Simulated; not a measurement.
Al2Se3:
```yaml
crystal:
  lattice:
    - [5.97680, 3.42108, 0.00000]
    - [-5.97680, 3.42108, 0.00000]
    - [-3.83045, 0.00000, 6.36910]
  atoms:
    - { symbol: Al, position: [0.36246, 0.44480, 0.87065] }
    - { symbol: Al, position: [0.55520, 0.63754, 0.37065] }
    - { symbol: Al, position: [0.73520, 0.13600, 0.88350] }
    - { symbol: Al, position: [0.86400, 0.26480, 0.38350] }
    - { symbol: Se, position: [0.09101, 0.08803, 0.01313] }
    - { symbol: Se, position: [0.91197, 0.90899, 0.51313] }
    - { symbol: Se, position: [0.41471, 0.75810, 0.98513] }
    - { symbol: Se, position: [0.24190, 0.58529, 0.48513] }
    - { symbol: Se, position: [0.75219, 0.42843, 0.99759] }
    - { symbol: Se, position: [0.57157, 0.24781, 0.49759] }
```

This is the PBE-relaxed structure. x, y and z are the axes in which the lattice vectors are written.

Task: All from DFT-PBE with PAW potentials, unless another level is named. Give the band gap.

Result: 1.80 eV (smallest direct gap 1.82 eV).

Task: Give the formation energy from the elements (no fitted shifts).

Result: -0.84 eV/atom.

Task: Predict the conduction-band minimum.

Result: at Γ.

Task: Next, the valence-band maximum?

Result: on the Γ–C line, 37 % of the way from Γ (k = 0.135, 0.135, 0.000).

Space group Cc. The workflow started from a Materials Project entry (that database holds measured and hypothetical structures alike); the Crystallography Open Database files this formula in space group No. 9, but the cells were not matched. Whether it is the stable phase at ambient conditions was not checked. The PBE relaxation kept the symmetry of its start; whether a distortion lowers the energy is not shown. The references are the lowest solids computed at this level, not always the standard phases. Scalar-relativistic: spin–orbit coupling is off unless named, which matters more the heavier the elements.

Potentials: the later of the program's two PAW sets.
